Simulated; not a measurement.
Input file for the program:

Input:
```yaml
crystal:
  lattice:
    - [4.26084187, 0.0, 0.0]
    - [-2.130420935, 3.6899973009, 0.0]
    - [0.0, 0.0, 4.9]
  atoms:
    - { symbol: C, position: [0.333333, 0.333333, 0.0] }
    - { symbol: C, position: [0.333333, 0.0, 0.0] }
    - { symbol: C, position: [0.666667, 0.0, 0.0] }
    - { symbol: C, position: [0.666667, 0.666667, 0.0] }
    - { symbol: C, position: [0.0, 0.666667, 0.0] }
    - { symbol: C, position: [0.0, 0.333333, 0.0] }
    - { symbol: Cu, position: [0.0, 0.0, 0.5] }
kpoints:
  mp_grid: { grid: [7, 7, 5] }
basis: { xc_grid: 2 }
hamiltonian:
  xc: pbe
  dispersion: d3bj
  pseudopotentials: { paw: { folder: ./paw }, kind: paw }
scf:
  occupations: { method: gaussian, width: 0.05 }
relax:
  f_tol: 0.02
  max_steps: 150
  cell: {}
output: { eigenvalues: true }
```

Output (shortened):

```
Pseudopotential: C, paw, valence charge 4
Pseudopotential: Cu, paw, valence charge 19
Functional definition: PBE
Crystal: 7 atoms, lattice volume = 77.040 Å³
Basis set: ecut = 420 eV, 1499 PW (Γ), exchange–correlation on 60×60×72 points (8 copies of the dense FFT grid, shifted against one another)
Bands: 29, of which v1, the nominal top of the filled ones, is band 22 counted from 1 (21 counted from 0)
Symmetry: 24 space group operations
Space group: P6/mmm (ITA 191), of the structure as read, at distance tolerance 4.3e-5 Å
k-points: 24 of 245
WARN: dispersion: an atom stands within reach of a switch of its C6 between two reference coordination numbers of its element …
SCF 1 converged in 11 iterations: F = -8128.885226 eV  dr2 = 1.37e-8
relax step   1: F+E_penalty+E_count = -8128.88522591 eV  Δ(F+E_penalty+E_count) = +0.000e0 eV  max|allowed force component| = 1.851e-1 eV/Å  Δτ_max = 0.0000 Å  P = +3.315 GPa  Ω = 77.040 Å³  (11 SCF iters, dr2 threshold 1.00e-7 eV, accepted)
Crystal: 7 atoms, lattice volume = 78.926 Å³
Basis set: ecut = 420 eV, 1523 PW (Γ), exchange–correlation on 60×60×72 points (8 copies of the dense FFT grid, shifted against one another)
WARN: dispersion: an atom stands within reach of a switch of its C6 between two reference coordination numbers of its element …
SCF 2 converged in 6 iterations: F = -8128.905686 eV  dr2 = 4.71e-7
relax step   2: F+E_penalty+E_count = -8128.90568609 eV  Δ(F+E_penalty+E_count) = -2.046e-2 eV  max|allowed force component| = 1.027e-1 eV/Å  Δτ_max = 0.0009 Å  P = +1.221 GPa  Ω = 78.926 Å³  energy of the carried Pulay correction = -3.166e-3 eV  (6 SCF …
Crystal: 7 atoms, lattice volume = 83.468 Å³
Basis set: ecut = 420 eV, 1607 PW (Γ), exchange–correlation on 60×60×72 points (8 copies of the dense FFT grid, shifted against one another)
the last iteration of the SCF fills more bands at one k-point than at another …
WARN: dispersion: an atom stands within reach of a switch of its C6 between two reference coordination numbers of its element …
SCF 3 converged in 7 iterations: F = -8128.931611 eV  dr2 = 2.26e-7
relax step   3: F+E_penalty+E_count = -8128.93161063 eV  Δ(F+E_penalty+E_count) = -2.592e-2 eV  max|allowed force component| = 9.069e-2 eV/Å  Δτ_max = 0.0018 Å  P = -2.597 GPa  Ω = 83.468 Å³  energy of the carried Pulay correction = -1.048e-2 eV  (7 SCF …
Crystal: 7 atoms, lattice volume = 84.102 Å³
Basis set: ecut = 420 eV, 1631 PW (Γ), exchange–correlation on 60×60×72 points (8 copies of the dense FFT grid, shifted against one another)
the last iteration of the SCF fills more bands at one k-point than at another …
SCF 4 converged in 6 iterations: F = -8128.942209 eV  dr2 = 4.98e-7
relax step   4: F+E_penalty+E_count = -8128.94220868 eV  Δ(F+E_penalty+E_count) = -1.060e-2 eV  max|allowed force component| = 1.791e-1 eV/Å  Δτ_max = 0.0038 Å  P = +0.773 GPa  Ω = 84.102 Å³  energy of the carried Pulay correction = -1.147e-2 eV  (6 SCF …
Crystal: 7 atoms, lattice volume = 83.791 Å³
the last iteration of the SCF fills more bands at one k-point than at another …
WARN: dispersion: an atom stands within reach of a switch of its C6 between two reference coordination numbers of its element …
SCF 5 converged in 5 iterations: F = -8128.946385 eV  dr2 = 4.14e-7
relax step   5: F+E_penalty+E_count = -8128.94638473 eV  Δ(F+E_penalty+E_count) = -4.176e-3 eV  max|allowed force component| = 1.013e-2 eV/Å  Δτ_max = 0.0024 Å  P = -0.042 GPa  Ω = 83.791 Å³  energy of the carried Pulay correction = -1.099e-2 eV  (5 SCF …
Crystal: 7 atoms, lattice volume = 83.717 Å³
the last iteration of the SCF fills more bands at one k-point than at another …
WARN: dispersion: an atom stands within reach of a switch of its C6 between two reference coordination numbers of its element …
SCF 6 converged in 5 iterations: F = -8128.946521 eV  dr2 = 1.20e-8
relax step   6: F+E_penalty+E_count = -8128.94652069 eV  Δ(F+E_penalty+E_count) = -1.360e-4 eV  max|allowed force component| = 1.008e-3 eV/Å  Δτ_max = 0.0001 Å  P = -0.003 GPa  Ω = 83.717 Å³  energy of the carried Pulay correction = -1.087e-2 eV  (5 SCF …
Crystal: 7 atoms, lattice volume = 83.717 Å³
the last iteration of the SCF fills more bands at one k-point than at another …
WARN: dispersion: an atom stands within reach of a switch of its C6 between two reference coordination numbers of its element …
SCF 7 converged in 10 iterations: F = -8128.970620 eV  dr2 = 1.43e-12
relax step   7: F+E_penalty+E_count = -8128.97062013 eV  Δ(F+E_penalty+E_count) = -2.410e-2 eV  max|allowed force component| = 7.502e-4 eV/Å  Δτ_max = 0.0000 Å  P = +0.340 GPa  Ω = 83.717 Å³  stress off target by 7.48e-1 GPa  SCF on the basis re-selected at …
Crystal: 7 atoms, lattice volume = 84.492 Å³
the last iteration of the SCF fills more bands at one k-point than at another …
SCF 8 converged in 6 iterations: F = -8128.971562 eV  dr2 = 2.15e-7
relax step   8: F+E_penalty+E_count = -8128.97156237 eV  Δ(F+E_penalty+E_count) = -9.422e-4 eV  max|allowed force component| = 3.891e-4 eV/Å  Δτ_max = 0.0002 Å  P = +0.097 GPa  Ω = 84.492 Å³  energy of the carried Pulay correction = -1.417e-3 eV  (6 SCF …
Crystal: 7 atoms, lattice volume = 84.767 Å³
Basis set: ecut = 420 eV, 1655 PW (Γ), exchange–correlation on 60×60×72 points (8 copies of the dense FFT grid, shifted against one another)
the last iteration of the SCF fills more bands at one k-point than at another …
SCF 9 converged in 6 iterations: F = -8128.971229 eV  dr2 = 4.70e-8
relax step   9: F+E_penalty+E_count = -8128.97122909 eV  Δ(F+E_penalty+E_count) = +3.333e-4 eV  max|allowed force component| = 1.447e-4 eV/Å  Δτ_max = 0.0001 Å  P =  0.000 GPa  Ω = 84.767 Å³  energy of the carried Pulay correction = -1.937e-3 eV  (6 SCF …
Crystal: 7 atoms, lattice volume = 84.767 Å³
the last iteration of the SCF fills more bands at one k-point than at another …
SCF 10 converged in 8 iterations: F = -8128.973317 eV  dr2 = 3.43e-11
relax step  10: F+E_penalty+E_count = -8128.97331670 eV  Δ(F+E_penalty+E_count) = -2.088e-3 eV  max|allowed force component| = 1.108e-4 eV/Å  Δτ_max = 0.0000 Å  P = +0.003 GPa  Ω = 84.767 Å³  stress off target by 4.96e-2 GPa  SCF on the basis re-selected at …
SCF converged after 8 iterations
Free energy (F): -8128.973317 eV
Harris-Foulkes:  -8128.973317 eV  (|F-HF|=7.28e-12)
Internal energy: -8128.972872 eV  (E = F + TS)
E sigma→0 (E₀):  -8128.973094 eV
Entropy (-TS):   -0.000445 eV (-0.064 meV/atom)
Fermi energy:    6.093751 eV
--- Per-component energies (eV) ---
  E_band       = -618.974743
  E_kinetic    = 790.173507
  E_local      = -7278.537788  (includes V_loc(G=0)·N_el)
  E_nonlocal   = 1052.633705
  E_hartree    = 3032.334167
  E_xc         = -345.811501
  E_vxc        = -429.375413  (∫ρ·V_xc dr)
  E_paw        = -2431.940944  (= ΣΔE_a)
  E_vpaw       = -818.538711  (= ΣTr[D̂ρ^β])
  E_aug_tail   = 0.001096  (compensation charges beyond the density's cutoff)
  E_ewald      = -2946.578110
  E_disp       = -1.247004  (pairwise vdW)
  E_smearing   = -0.000445  (= −TS)
  E_closure    =  0.000000  (closes the sum)
  Σ components = -8128.973317   (vs F -8128.973317, Δ=0.00e0)
--- Forces (eV/Å), atoms counted from 1 ---
  atom   1  C      0.00005542     0.00009599     0.00000000
  atom   2  C      0.00011084     0.00000000     0.00000000
  atom   3  C     -0.00011084     0.00000000     0.00000000
  atom   4  C     -0.00005542    -0.00009599     0.00000000
  atom   5  C      0.00005542    -0.00009599     0.00000000
  atom   6  C     -0.00005542     0.00009599     0.00000000
  atom   7  Cu     0.00000000     0.00000000     0.00000000
  max |Σ_I F_I| component: 2.78e-17 eV/Å
--- Stress (GPa, compression-positive) ---
       -0.020601       0.000000       0.000000
        0.000000      -0.020601       0.000000
        0.000000       0.000000       0.049626
  P = ⅓ Tr σ = 0.0028 GPa (0.028 kbar)
--- Band table (eV; the first three rows and the last of 24) ---
  k-point 0: bands = ["-104.9061", "-62.3381", "-62.3332", "-62.3332", "-14.0384", "-7.1067", "-7.1067", "-7.0872", "-7.0872", "-5.1062", "-5.0452", "-2.2656", "2.4776", "2.4776", "4.1715", "4.3402", "4.3402", "4.7804", "4.7804", "4.8527", "5.5037", "5.5037", …
  k-point 1: bands = ["-104.9061", "-62.3381", "-62.3332", "-62.3332", "-14.0361", "-7.1070", "-7.1070", "-7.0866", "-7.0866", "-5.1032", "-5.0448", "-2.3527", "2.4781", "2.4781", "4.4214", "4.4502", "4.4502", "4.7173", "4.7173", "5.0150", "5.5613", "5.5613", …
  k-point 2: bands = ["-104.9061", "-62.3381", "-62.3332", "-62.3332", "-14.0324", "-7.1074", "-7.1074", "-7.0855", "-7.0855", "-5.0981", "-5.0440", "-2.4842", "2.4785", "2.4785", "4.5609", "4.6306", "4.6306", "4.7285", "4.7285", "5.3888", "5.3888", "5.6392", …
  k-point 23: bands = ["-104.9061", "-62.3381", "-62.3333", "-62.3333", "-12.1225", "-11.0459", "-11.0193", "-4.7307", "-4.7244", "-2.8690", "-0.6332", "-0.6092", "-0.2274", "0.1153", "0.9522", "1.1577", "4.7651", "4.7652", "4.8151", "4.8193", "4.8852", …
--- Relaxed structure (8 steps of the walk, 8 accepted, 2 SCFs on fresh bases) ---
  F+E_penalty+E_count = -8128.97331670 eV   max|allowed force component| = 1.108e-4 eV/Å   (the final SCF, on the basis selected at the relaxed cell)
  cell:  # Å, volume = 84.7672 Å³
    - [4.2690141433281505, 0.0, 0.0]
    - [-2.1345070716640753, 3.6970746972372406, 0.0]
    - [0.0, 0.0, 5.370838754425689]
  atoms:
    - { symbol: C, position: [0.3335782820756098, 0.33357828207560974, 0.0] }
    - { symbol: C, position: [0.3335782820756098, 0.0, 0.0] }
    - { symbol: C, position: [0.6664217179243903, 0.0, 0.0] }
    - { symbol: C, position: [0.6664217179243903, 0.6664217179243902, 0.0] }
    - { symbol: C, position: [-5.551115123125783e-17, 0.6664217179243902, 0.0] }
    - { symbol: C, position: [-2.7755575615628914e-17, 0.33357828207560974, 0.0] }
    - { symbol: Cu, position: [0.0, 0.0, 0.5] }
```

Cost: around 30 core-seconds (rough) on shared cores.

The start of the workflow was typed in or built on a structure type; neither database checked (COD, Materials Project) lists it. Whether it is the stable phase at ambient conditions was not checked. Symmetry was held in the PBE+D3(BJ) relaxation; whether a distortion lowers the energy is not shown. The run is not spin-polarised. Its formation energy is positive at this level, so the cell may be metastable or incomplete.

Potentials: the earlier of the program's two PAW sets.

The program is a plane-wave DFT code.
